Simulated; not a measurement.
**How far is this InSb5 from the hull?**

Method: DFT PBE, scalar-relativistic, plane waves, PAW. All cells share a 420 eV cutoff and Γ-centred k meshes spaced at most about 0.3 Å⁻¹ (about 0.25 or finer for metals, 2π included). No spin polarisation.

The zero of energy is the elements' standard structures at the same level; no fitted shifts are applied.

All energies are static (0 K, no zero-point motion). Spin–orbit coupling, which can matter for Sb, is left out.

The competitors are the elements and 5 reference phases of this chemical system (from databases or known types: In2Sb, In3Sb, In5Sb3, InSb, InSb3), relaxed at the same level; other known phases may be missing.

The candidate was reached from: random cell.

```cif
data_structure
_symmetry_space_group_name_H-M 'P 1'
_symmetry_Int_Tables_number 1
_cell_length_a 7.0833
_cell_length_b 7.0833
_cell_length_c 6.2827
_cell_angle_alpha 90.000
_cell_angle_beta 90.000
_cell_angle_gamma 90.000
_cell_volume 315.23
loop_
_atom_site_label
_atom_site_type_symbol
_atom_site_fract_x
_atom_site_fract_y
_atom_site_fract_z
_atom_site_occupancy
In1 In 0.00000 0.00000 0.50000 1
Sb1 Sb 0.69952 0.69952 0.00000 1
Sb2 Sb 0.30047 0.30047 0.00000 1
Sb3 Sb 0.69952 0.30047 0.00000 1
Sb4 Sb 0.30047 0.69952 0.00000 1
Sb5 Sb 0.00000 0.00000 0.00000 1
```

Problem. Is it stable, and against what?

Solution. Not stable. Its formation energy is 0.543 eV/atom. The lowest competing mixture at this composition is this:

```tsv
phase	space group	source	share of atoms	ΔE_f (eV/atom)
Sb	-	element	0.6667	-0.0015
InSb	F-43m (No. 216)	COD	0.3333	-0.128
```

The lowest database cell of Sb (-0.0015) lies slightly below the reference, hence the non-zero entry.

The mixture lies at -0.044 eV/atom, and the candidate lies 0.59 eV/atom above it. The candidate matches no cell in the subsets of the Crystallography Open Database and the Materials Project at hand. The margin is far too high for a likely synthesis. It holds Sb–Sb nets (shortest 2.83 Å).
